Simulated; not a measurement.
YCuO₂:
```cif
data_CuO2Y
_chemical_formula_sum 'Y1 Cu1 O2'
_space_group_name_H-M_alt 'P 1'
_space_group_IT_number 1
_cell_length_a 6.02244
_cell_length_b 6.02244
_cell_length_c 6.02244
_cell_angle_alpha 34.111
_cell_angle_beta 34.111
_cell_angle_gamma 34.111
loop_
_space_group_symop_operation_xyz
  'x, y, z'
loop_
_atom_site_label
_atom_site_type_symbol
_atom_site_fract_x
_atom_site_fract_y
_atom_site_fract_z
_atom_site_occupancy
Y1 Y 0.50000 0.50000 0.50000 1
Cu1 Cu 0.00000 0.00000 0.00000 1
O1 O 0.10638 0.10638 0.10638 1
O2 O 0.89362 0.89362 0.89362 1
```

Relaxed with r²SCAN. r²SCAN in a plane-wave PAW code gives a gap of 2.92 eV.

What gap does HSE06 give on the same cell (PAW)?

3.91 eV, 1.00 eV more. The hybrid was solved on a coarser mesh and at special points; its gap is the smallest among all of these.

```csv
k,v1 r²SCAN,c1 r²SCAN,v1 HSE06,c1 HSE06
Γ,-0.75,3.05,?,?
T,-0.11,4.41,?,?
L,-0.03,2.92,-0.10,3.91
F,-0.10,3.79,?,?
S0,-0.01,3.91,?,?
H0,-0.02,3.99,-0.01,5.03
```

Top valence (v1) and lowest conduction level (c1) in eV from each method's valence maximum (which need not be a listed point): supply the withheld HSE06 values.


- F, v1 HSE06: -0.21
- F, c1 HSE06: 4.78
- Γ, v1 HSE06: -1.45
- Γ, c1 HSE06: 4.19
- T, v1 HSE06: -0.56
- T, c1 HSE06: 5.60
- S0, v1 HSE06: 0.00
- S0, c1 HSE06: 4.95

Cost on shared cores: the r²SCAN run (SCF on a 9×9×9 mesh, then bands and DOS) about 80 core-seconds (a rough figure), the HSE06 run (SCF on 7×7×7, then a few points) very roughly 13 core-minutes; the tasks are unlike.

Space group R-3m. The first step of the workflow began from a Materials Project structure, measured or hypothetical; the Crystallography Open Database copy checked does not list it. Whether it is the stable phase at ambient conditions was not checked. The r²SCAN relaxation kept the symmetry of its start; its stability against distortions is not shown here. No spin polarisation was allowed. No Hubbard U is applied. Scalar-relativistic: spin–orbit coupling is off unless named, which matters more the heavier the elements.

Potentials: the later of the program's two PAW sets.
